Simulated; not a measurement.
Monolayer TiGe$_{2}$N$_{4}$ (MA2Z4 (octahedral core, outer Z over the far inner Z)-type, P-3m1 in the vacuum cell, 7 atoms) under equal strain ε along x and y, atoms relaxed, plane-wave PAW r²SCAN+D4. Strained cells keep size and symmetry, so buckling is not allowed; words on stability below refer to the unstrained layer.

```json
[
 {"ε (%)": "-4", "tension xx (N/m)": "-27.32", "gap on the k-mesh (eV)": "0.87"},
 {"ε (%)": "-2", "tension xx (N/m)": "-12.59", "gap on the k-mesh (eV)": "1.02"},
 {"ε (%)": "0", "tension xx (N/m)": "0.00", "gap on the k-mesh (eV)": "1.12"},
 {"ε (%)": "2", "tension xx (N/m)": "?", "gap on the k-mesh (eV)": "?"},
 {"ε (%)": "4", "tension xx (N/m)": "19.32", "gap on the k-mesh (eV)": "1.22"}
]
```

Fit the shown tensions and predict the withheld one.

A parabola gives σ = 0.03 + 582.7ε + (-2516)ε² N/m, whose slope estimates C11 + C12. At ε = 0.02 that is 10.68 N/m. The run itself gave 10.59 N/m.

Do the same for the gap, with a straight line.

E_g = 1.08 + (4.21)ε eV gives 1.16 eV. The run gave 1.19 eV.

The layer was typed in or built on a layer type; whether it exists free-standing was not checked. The r²SCAN+D4 relaxation kept the symmetry of its start; whether a distortion lowers the energy is not shown. No spin polarisation was allowed. Scalar-relativistic: spin–orbit coupling is off unless named, which matters more the heavier the elements.

Potentials: the later of the program's two PAW sets.
